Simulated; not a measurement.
A run. Input:

Input:
```yaml
crystal:
  lattice:
    - [-2.2187531105, 2.2187531105, 2.2187531105]
    - [2.2187531105, -2.2187531105, 2.2187531105]
    - [2.2187531105, 2.2187531105, -2.2187531105]
  atoms:
    - { symbol: Eu, position: [0.0, 0.0, 0.0], spin: 7.68 }
kpoints:
  mp_grid: { grid: [13, 13, 13] }
hamiltonian:
  xc: r2scan
  dispersion: d4
  pseudopotentials: { kind: paw }
magnetization: { spin_polarized: true }
scf:
  occupations: { method: gaussian, width: 0.1 }
relax:
  f_tol: 0.01
  max_steps: 60
  cell: { stress_tol: 0.004 }
output: { eigenvalues: true, populations: true }
```

Output (shortened):

```
WARN where an SCF of this run starts from atoms to list the orders of its open shells, Eu (site 0, from 0) starts with 6.32 μB on its 4f shell and 0.68 μB on …
Eu: projections on atomic orbitals take those of the free atom [Kr 4d10] 4f7 5s2 5p6 5d0 6s2, of charge +0.00 (hamiltonian.pseudopotentials.projection_atoms) …
Pseudopotential: Eu, paw, valence charge 17
Functional definition: r2SCAN
Crystal: 1 atoms, lattice volume = 43.690 Å³
Basis set: ecut = 500 eV, 1061 PW (Γ), exchange–correlation on 120×120×120 points (64 copies of the dense FFT grid, shifted against one another)
Bands: 17, of which v1, the nominal top of the filled ones, is band 9 counted from 1 (8 counted from 0)
Symmetry: 48 space group operations
Space group: Im-3m (ITA 229), of the structure as read, at distance tolerance 3.5e-5 Å
k-points: 84 of 2197
Starting moments: Σ|m| = 7.68 μB on 1 of 1 site
Mixer restart at iter 1: flushing history
spin=Collinear: Kerker preconditioning applied to the charge; magnetization (m = ρ↑ − ρ↓) channel mixes plain (no charge-response kernel on spin).
SCF 1 converged in 18 iterations: F = -8780.226697 eV  dr2 = 4.08e-8
relax step   1: F+E_penalty+E_count = -8780.22669677 eV  Δ(F+E_penalty+E_count) = +0.000e0 eV  max|allowed force component| = 0.000e0 eV/Å  Δτ_max = 0.0000 Å  P = -0.117 GPa  Ω = 43.690 Å³  (18 SCF iters, dr2 threshold 1.00e-7 eV, accepted)
Crystal: 1 atoms, lattice volume = 43.561 Å³
Starting moments: Σ|m| = 7.68 μB on 1 of 1 site; this step starts from the density that it was given
spin=Collinear: Kerker preconditioning applied to the charge; magnetization (m = ρ↑ − ρ↓) channel mixes plain (no charge-response kernel on spin).
SCF 2 converged in 10 iterations: F = -8780.226830 eV  dr2 = 2.41e-8
relax step   2: F+E_penalty+E_count = -8780.22683037 eV  Δ(F+E_penalty+E_count) = -1.336e-4 eV  max|allowed force component| = 0.000e0 eV/Å  Δτ_max = 0.0000 Å  P = -0.074 GPa  Ω = 43.561 Å³  energy of the carried Pulay correction = +5.635e-5 eV  (10 SCF …
Crystal: 1 atoms, lattice volume = 43.337 Å³
spin=Collinear: Kerker preconditioning applied to the charge; magnetization (m = ρ↑ − ρ↓) channel mixes plain (no charge-response kernel on spin).
SCF 3 converged in 12 iterations: F = -8780.226978 eV  dr2 = 4.31e-9
relax step   3: F+E_penalty+E_count = -8780.22697786 eV  Δ(F+E_penalty+E_count) = -1.475e-4 eV  max|allowed force component| = 0.000e0 eV/Å  Δτ_max = 0.0000 Å  P = +0.003 GPa  Ω = 43.337 Å³  energy of the carried Pulay correction = +1.545e-4 eV  (12 SCF …
Crystal: 1 atoms, lattice volume = 43.337 Å³
spin=Collinear: Kerker preconditioning applied to the charge; magnetization (m = ρ↑ − ρ↓) channel mixes plain (no charge-response kernel on spin).
SCF 4 converged in 14 iterations: F = -8780.226831 eV  dr2 = 1.19e-14
relax step   4: F+E_penalty+E_count = -8780.22683109 eV  Δ(F+E_penalty+E_count) = +1.468e-4 eV  max|allowed force component| = 0.000e0 eV/Å  Δτ_max = 0.0000 Å  P =  0.000 GPa  Ω = 43.337 Å³  stress off target by 1.37e-4 GPa  SCF on the basis re-selected at …
the relaxation's final electronic state is not compared with the one that a single-point calculation of its input finds at the relaxed geometry …
SCF converged after 14 iterations
Stability not checked (another_mixer)
Magnetization: 7.8546 μB (12.4273 up, 4.5727 down)
Absolute magnetization: 7.8546 μB (∫|ρ↑−ρ↓|, with the PAW one-centre terms)
Spin contamination: 0.0078 ħ² per cell (⟨S²⟩ above its minimum at these occupations)
Per-site moments (μB) at R_I (Å): [(7.304978201739881, 1.5809537775182831)]
Free energy (F): -8780.226831 eV
Harris-Foulkes:  -8780.226831 eV  (|F-HF|=5.46e-12)
Internal energy: -8780.218563 eV  (E = F + TS)
E sigma→0 (E₀):  -8780.222697 eV
Entropy (-TS):   -0.008268 eV (-8.268 meV/atom)
Fermi energy:    8.870112 eV
--- Per-component energies (eV) ---
  E_band       = -58.099148
  E_kinetic    = 349.489124
  E_local      = -2182.075869  (includes V_loc(G=0)·N_el)
  E_nonlocal   = 474.941055
  E_hartree    = 866.307827
  E_xc         = -169.327745
  E_vxc        = -223.482957  (∫ρ·V_xc dr)
  E_paw        = -6408.720114  (= ΣΔE_a)
  E_vpaw       = -222.822297  (= ΣTr[D̂ρ^β])
  E_aug_tail   = 0.000000  (compensation charges beyond the density's cutoff)
  E_vtau       = 13.236149  (kinetic-family band-sum trace: ∫τ·v_τ [+ j·A + Jᵃ·Aᵃ] dr)
  E_ewald      = -1711.058959
  E_disp       = -0.054626  (pairwise vdW)
  E_core_change = 0.280744  (= ΣΔE_core)
  E_smearing   = -0.008268  (= −TS)
  E_closure    =  0.000000  (closes the sum)
  Σ components = -8780.226831   (vs F -8780.226831, Δ=0.00e0)
--- Forces (eV/Å), atoms counted from 1 ---
  atom   1  Eu     0.00000000     0.00000000     0.00000000
  max |Σ_I F_I| component: 0.0 eV/Å
--- Stress (GPa, compression-positive) ---
       -0.000137       0.000000       0.000000
        0.000000      -0.000137       0.000000
        0.000000       0.000000      -0.000137
  P = ⅓ Tr σ = -0.0001 GPa (-0.001 kbar)
--- Band table (eV; the first three rows and the last of 168) ---
  k-point 0 ↑: bands = ["-34.2469", "-12.2256", "-12.2256", "-12.2256", "3.9391", "8.1683", "8.1683", "8.1683", "8.2829", "8.2829", "8.2829", "8.3155", "10.8603", "10.8603", "10.8603", "12.4009", "12.4009"]
  k-point 1 ↑: bands = ["-34.2451", "-12.2509", "-12.2332", "-12.2258", "4.0787", "8.1667", "8.1702", "8.1730", "8.2760", "8.2794", "8.2794", "8.3057", "10.7492", "10.8000", "11.0069", "12.2413", "12.4059"]
  k-point 2 ↑: bands = ["-34.2399", "-12.3201", "-12.2543", "-12.2263", "4.4806", "8.1623", "8.1733", "8.1874", "8.2579", "8.2585", "8.2727", "8.2956", "10.4656", "10.5121", "11.4316", "12.0673", "12.4358"]
  k-point 83 ↓: bands = ["-30.3764", "-9.7557", "-9.7500", "-9.7500", "9.0682", "9.0684", "13.7962", "13.7962", "13.8379", "14.3492", "14.8116", "14.8116", "14.8173", "15.4869", "15.4869", "15.8585", "15.9526"]
--- Relaxed structure (3 steps of the walk, 3 accepted, 1 SCFs on fresh bases) ---
  F+E_penalty+E_count = -8780.22683109 eV   max|allowed force component| = 0.000e0 eV/Å   (the final SCF, on the basis selected at the relaxed cell)
  cell:  # Å, volume = 43.3375 Å³
    - [-2.2127614279431187, 2.2127614279431187, 2.2127614279431187]
    - [2.2127614279431187, -2.2127614279431187, 2.2127614279431187]
    - [2.2127614279431187, 2.2127614279431187, -2.2127614279431187]
  atoms:
    - { symbol: Eu, position: [0.0, 0.0, 0.0] }
--- Löwdin populations: 1 site ---
  site symbol       q [e]    m [muB]
     0     Eu     16.9471     7.8151
  spilling = 0.003114 (of n_electrons = 17.000000)
```

Cost: roughly 100 core-seconds on shared cores.

The r²SCAN+D4 relaxation kept the symmetry of its start. The runs shown start from the moments given; the last run of the workflow is ferromagnetic, chosen from 3 collinear starts compared on coarse meshes (ties went to the first, and starts can fall back to one state), not a proven ground state. Textbook magnetic order: helical. The 4f shell is in the valence, and the state reached may lie above the lowest one. No Hubbard U is applied. The pairwise dispersion correction was not fitted to metals. Scalar-relativistic: spin–orbit coupling is off unless named, which matters more the heavier the elements.

Potentials: the later of the program's two PAW sets.

The program is a plane-wave DFT code.
